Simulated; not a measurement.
InSb:
```yaml
crystal:
  lattice:
    - [4.67716, 0.00000, 0.00000]
    - [-2.33858, 4.05054, 0.00000]
    - [0.00000, 0.00000, 28.00000]
  atoms:
    - { symbol: In, position: [0.33333, 0.66667, 0.51356] }
    - { symbol: Sb, position: [0.66667, 0.33333, 0.48644] }
```
The layer is periodic in x and y and isolated along z.

Relaxed with PBE. Special points in fractions of this cell's reciprocal vectors: Γ (0.000, 0.000, 0.000); M (0.500, 0.000, 0.000); K (0.333, 0.333, 0.000).

### Question
List the band energies nearest the valence-band maximum at these points for PBE with spin–orbit coupling (plane waves, PAW).

### Answer
In eV from the valence-band maximum; about four levels below and three above (degenerate sets whole), none deeper than 8.9 eV; … stands for higher levels left out; points with the same levels are listed once.

```json
[
 {"k": "Γ", "below": "-0.50 -0.50 0.00 0.00", "above": "0.48 0.48 2.68 2.68"},
 {"k": "M", "below": "-1.40 -1.40 -0.69 -0.69", "above": "1.10 1.10 2.12 2.12"},
 {"k": "K", "below": "-2.63 -2.48 -0.29 -0.24", "above": "1.06 1.17 …"}
]
```

Space group P3m1 (buckled honeycomb). The layer was typed in or built on a layer type; whether it exists free-standing was not checked. The PBE relaxation kept the symmetry of its start; whether a distortion lowers the energy is not shown.

Potentials: the later of the program's two PAW sets.
